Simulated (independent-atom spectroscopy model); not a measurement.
## Angle-resolved photoemission from 0.41 nm BaTiO₃ on MgO

Simulated: angle-resolved photoelectron peak ratio of a uniform film on a substrate, with effective attenuation lengths from TPP-2M inelastic mean free paths (nominal band gaps) corrected for elastic scattering by the single-scattering albedo, Dirac-Hartree-Slater cross sections, magic-angle geometry in the dipole approximation. Angles are from the surface normal. Film BaTiO₃ (5.52 g/cm³) on MgO (3.58 g/cm³), photon energy 1253.6 eV, peaks Ba 3d5/2 (film) and Mg 2s (substrate).

Attenuation lengths: 0.895 nm for the film peak in the film, 1.86 nm for the substrate peak in the film and 2.41 nm in the substrate.

The ratio is R = R∞·[1 − exp(−d/(L_f cos θ))]/exp(−d/(L_s cos θ)), with L_f and L_s the first two lengths and R∞ = 4.566 the ratio of the bulk signals, which holds the third.

```
emission angle (°)  film/substrate ratio
                 0                  2.09
                10                  2.12
                20                  2.23
                30                  2.42
                40                  2.74
                45                  2.97
                50                  3.28
                55                  3.69
```
